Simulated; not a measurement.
Au (diamond, space group No. 227) at seven volumes, the unnamed program at the PBEsol level (PAW), scaled uniformly. One row is withheld.

```json
[
 {"V (Å³/atom)": "24.898", "P (GPa)": "8.42"},
 {"V (Å³/atom)": "25.719", "P (GPa)": "?"},
 {"V (Å³/atom)": "26.540", "P (GPa)": "2.26"},
 {"V (Å³/atom)": "27.360", "P (GPa)": "0.00"},
 {"V (Å³/atom)": "28.181", "P (GPa)": "-1.85"},
 {"V (Å³/atom)": "29.002", "P (GPa)": "-3.37"},
 {"V (Å³/atom)": "29.823", "P (GPa)": "-4.60"}
]
```

Question: Fit the shown pressures and predict the withheld one.

Answer: Third-order Birch–Murnaghan: P = (3/2)B₀(x^(7/2) − x^(5/2))[1 + (3/4)(B′ − 4)(x − 1)] with x = (V₀/V)^(2/3). Least squares on the six rows gives V₀ = 27.360 Å³/atom, B₀ = 68.26 GPa, B′ = 5.71. At V = 25.719, x = 1.0421 and P = 5.04 GPa. The run itself gave 5.02 GPa.

Space group Fd-3m (diamond). The start of the workflow was typed in or built on a structure type; neither database checked (COD, Materials Project) lists it. It is not the phase usual at ambient conditions (space group No. 225). Symmetry was held in the PBEsol relaxation. At this level the phase is mechanically unstable. Spin–orbit coupling is left out wherever it is not named.

Potentials: the earlier of the program's two PAW sets. The files were generated under PBE; for other functionals the program regenerates the frozen cores, and for LDA and PBEsol the local potential too.
